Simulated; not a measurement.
GaAs (wurtzite, space group No. 186), the unnamed program at the PBE level (PAW). The conduction-band minimum lies at Γ, with 1 equivalent valley. Second derivatives d²E/dk² of the lowest band at one valley (eV·Å²), along Cartesian directions:

```
direction  d²E/dk²
---------  -------
[100]        617.4
[010]        617.4
[001]        426.0
[110]        617.4
[101]        522.2
[011]        522.2
```

**Question.** Find the principal effective masses, the density-of-states mass and the conductivity mass.

**Answer.** Off-diagonal terms follow from H_xy = H[110] − (H_xx + H_yy)/2, and m*/mₑ = 7.620 eV·Å² over each eigenvalue: 0.012, 0.012, 0.018. One valley's DOS mass (m₁m₂m₃)^(1/3) = 0.014, conductivity mass 3/(Σ 1/mᵢ) = 0.014 mₑ.

**Question.** What effective density of states Nc follows at 300 K for parabolic valleys?

**Answer.** Nc = 2.509e19 × 1 × (0.014)^(3/2) ≈ 4.2e16 cm⁻³.

Space group P6_3mc (wurtzite). The first step of the workflow began from a Materials Project structure, measured or hypothetical; the Crystallography Open Database copy checked does not list it. It is not the phase usual at ambient conditions (space group No. 216). The cell was relaxed with PBE under the symmetry of its start; whether a distortion lowers the energy is not shown. Spin–orbit coupling is left out wherever it is not named.

Potentials: the later of the program's two PAW sets.

Edges and masses are those of Kohn–Sham bands, whose gap is no quasiparticle gap.
